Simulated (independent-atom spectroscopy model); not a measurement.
**X-ray reflectivity of Ru / SrTiO₃**

Calculated: specular X-ray reflectivity by Parratt recursion with Névot-Croce roughness and Henke factors; no beam divergence or background; θ is the grazing angle of incidence, not 2θ. Photon energy 6930.3 eV; layers from the top.

```
 layer  density (g/cm³)  thickness (nm)  roughness of its top (nm)
    Ru            11.65            3.05                       0.91
SrTiO₃             5.12       substrate                       0.27
```

```
θ (°)  log₁₀ R
  0.1    -0.02
 0.15    -0.03
  0.2    -0.04
 0.25    -0.06
  0.3    -0.08
 0.35    -0.14
  0.4    -0.41
 0.45    -0.61
  0.5    -0.76
 0.55    -0.90
  0.6    -1.03
 0.65    -1.16
  0.7    -1.28
 0.75    -1.40
  0.8    -1.53
 0.85    -1.65
  0.9    -1.78
 0.95    -1.91
    1    -2.04
 1.05    -2.18
  1.1    -2.32
 1.15    -2.47
  1.2    -2.62
 1.25    -2.78
  1.3    -2.94
 1.35    -3.12
  1.4    -3.30
 1.45    -3.48
  1.5    -3.67
 1.55    -3.85
  1.6    -4.01
 1.65    -4.14
  1.7    -4.22
 1.75    -4.26
  1.8    -4.28
 1.85    -4.28
  1.9    -4.27
 1.95    -4.27
    2    -4.28
 2.05    -4.29
```

The reflectivity stays below one half from 0.4° on. Away from its ends the grid shows no minima deeper than 0.02 in log₁₀ R, and log₁₀ R is -4.3 at 2.05°.
